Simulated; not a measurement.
The calculation used DFT PBE, scalar-relativistic, plane waves, PAW, and for the lanthanide a 4f-in-core norm-conserving potential. No spin polarisation.

A search for CaTb2F2 relaxed 19 candidates briefly (structure types from databases with the species swapped and random cells on Wyckoff sites, of up to 10 atoms) and refined the best few.

Energies over the elements count from the elements' standard structures at the same level (F₂ as a molecule), with no fitted energy shifts.

**Question.** Which structure came out lowest?

**Answer.** Space group I4_1/amd (No. 141), tetragonal, a = 7.364 Å, c = 9.606 Å. Around Ca lie 2 F at 2.25 Å, 4 F at 3.69 Å and 4 Tb at 4.05 Å; Tb has 2 F at 2.29 Å, 6 Tb at 3.54–3.68 Å and 2 Ca at 4.05 Å; F has 1 Ca at 2.25 Å and 2 Tb at 2.29 Å. It came from a cell built on the sites of a database cell of CaCu2O2 (I4_1/amd). The next of the refined candidates lies 21 meV/atom higher. Its energy over the elements is −1.91 eV/atom, and it has no gap on the mesh. Its phonons weren't computed. 2 other screened cells within 0.15 eV/atom of the leader went unrefined.

```cif
data_structure
_symmetry_space_group_name_H-M 'I4_1/amd:1'
_symmetry_Int_Tables_number 141
_cell_length_a 7.3645
_cell_length_b 7.3645
_cell_length_c 9.6062
_cell_angle_alpha 90.000
_cell_angle_beta 90.000
_cell_angle_gamma 90.000
_cell_volume 521.00
loop_
_atom_site_label
_atom_site_type_symbol
_atom_site_symmetry_multiplicity
_atom_site_Wyckoff_symbol
_atom_site_fract_x
_atom_site_fract_y
_atom_site_fract_z
_atom_site_occupancy
Ca1 Ca 4 a 0.00000 0.00000 0.00000 1
Tb1 Tb 8 d 0.00000 0.25000 0.62500 1
F1 F 8 e 0.00000 0.00000 0.23396 1
```

It is the lowest that this search found, not a proven ground state; larger cells weren't tried, and a mixture of other phases may lie lower. The runs of the search kept here took about 290 CPU minutes on Arm Neoverse N1, a shared host. Some candidate types were left out of the draw beforehand, so a known form may be missing.

The lanthanide is trivalent by construction, without f bands, f moments or other valences. The reference runs of the other elements, and any phases without the lanthanide, used 420 eV, which shifts energies against them by under 10 meV/atom. The lanthanide's reference is the lowest of its hcp, dhcp and fcc cells.
